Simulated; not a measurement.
Here is the system:

YbPb:
```
YbPb
1.0
    3.58120     0.00000     0.00000
    0.00000     3.58120     0.00000
    0.00000     0.00000     4.41865
Pb Yb
1 1
Cartesian
  0.00000   0.00000   0.00000
  1.79060   1.79060   2.20932
```

This is the r²SCAN-relaxed structure.

Q: All from plane-wave PAW r²SCAN, unless another level is named. Predict the formation energy from the elements (no fitted shifts).

A: -0.63 eV/atom.

Q: Give the density of states at the Fermi level.

A: 0.64 states/eV per atom (mean over ±0.08 eV).

Space group P4/mmm (L1₀ or tetragonal B2). The workflow started from an entry of the Crystallography Open Database (COD). Its standing as an ambient phase is unchecked. The cell was relaxed with r²SCAN under the symmetry of its start; its stability against distortions is not shown here. The workflow began spin-polarised and lost its moments. The cell computed holds one magnetic atom, so no antiferromagnetic order was within reach. The 4f shell is in the valence. No Hubbard U is applied. The references are the lowest solids computed at this level, not always the standard phases. Spin–orbit coupling is left out wherever it is not named.

Potentials: the later of the program's two PAW sets.
